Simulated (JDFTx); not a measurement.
Hg(0001) slab cut from bulk Hg (space group P6/mmm, indices of the conventional cell, lattice of the Materials Project entry mp-10861, not re-optimised): 7 atoms in 5 planes, a 1x1 cell of 25.88 Å² (|a| = 5.467, |b| = 5.467 Å), 6.7 Å between the outermost planes, cell height 22.4 Å, 6×6×1 k mesh, Fermi smearing 0.01 Ha, no spin polarisation. Mercury is a liquid at ambient conditions; this is a crystal of it.

Profiles through the double layer of this slab, charged, in CANDLE, water, 2 M NaCl; PBE, GBRV ultrasoft potentials, plane waves to 20/100 Ha, JDFTx (a modified build). z is the height above the outermost atoms, φ the plane-averaged electrostatic potential energy of an electron (zero in the bulk liquid), ρ_b the bound charge of solvent and ions, s the cavity shape function (0 in the solid, 1 in the liquid).

```
z (Å)  n (e/Å³)     s  φ (eV)  ρ_b (10⁻³ e/Å³)
-----  --------  ----  ------  ---------------
0.87     0.0798  0.01  -0.807            -3.19
1.34     0.0185  0.06  -0.407            -3.42
1.81     0.0044  0.20  -0.096            -2.51
2.27     0.0010  0.43  -0.030            -0.24
2.74     0.0003  0.69  -0.020             0.16
3.21     0.0001  0.88  -0.015             0.04
3.67     0.0000  0.98  -0.012             0.00
4.14     0.0000  1.00  -0.010            -0.01
4.61     0.0000  1.00  -0.008            -0.01
5.07     0.0000  1.00  -0.006            -0.01
5.54     0.0000  1.00  -0.005            -0.01
6.01     0.0000  1.00  -0.004             0.00
6.47     0.0000  1.00  -0.003             0.00
6.94     0.0000  1.00  -0.003             0.00
7.41     0.0000  1.00  -0.002             0.00
```

Is the electrode positively or negatively charged, and roughly by how much?

Positively: σ = 8.0 μC/cm² per face. The liquid's bound charge is of the opposite sign overall, and far from the surface φ decays with the screening length (2.1 Å).
